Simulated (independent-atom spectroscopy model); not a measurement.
X-ray reflectivity of SrTiO₃ / GaN

Simulated: specular X-ray reflectivity by Parratt recursion with Névot-Croce roughness and Henke factors; no beam divergence or background; θ is the grazing angle of incidence, not 2θ. Photon energy 10000 eV; layers from the top.

```
 layer  density (g/cm³)  thickness (nm)  roughness of its top (nm)
SrTiO₃             4.89             1.6                       0.53
   GaN             6.15       substrate                       0.47
```

```
θ (°)  log₁₀ R
  0.1    -0.01
 0.15    -0.01
  0.2    -0.02
 0.25    -0.05
  0.3    -0.93
 0.35    -1.43
  0.4    -1.79
 0.45    -2.09
  0.5    -2.35
 0.55    -2.58
  0.6    -2.79
 0.65    -2.99
  0.7    -3.18
 0.75    -3.36
  0.8    -3.53
 0.85    -3.69
  0.9    -3.85
 0.95    -4.00
    1    -4.14
 1.05    -4.27
  1.1    -4.40
 1.15    -4.52
  1.2    -4.63
 1.25    -4.74
  1.3    -4.85
 1.35    -4.95
  1.4    -5.04
 1.45    -5.14
  1.5    -5.23
 1.55    -5.32
  1.6    -5.41
 1.65    -5.50
  1.7    -5.59
 1.75    -5.69
  1.8    -5.78
 1.85    -5.88
  1.9    -5.98
 1.95    -6.08
    2    -6.19
 2.05    -6.30
  2.1    -6.41
 2.15    -6.52
  2.2    -6.64
 2.25    -6.77
  2.3    -6.89
 2.35    -7.02
  2.4    -7.16
 2.45    -7.29
  2.5    -7.44
 2.55    -7.58
```

The reflectivity stays below one half from 0.3° on. Away from its ends the grid shows no minima deeper than 0.02 in log₁₀ R, and log₁₀ R is -7.6 at 2.55°.
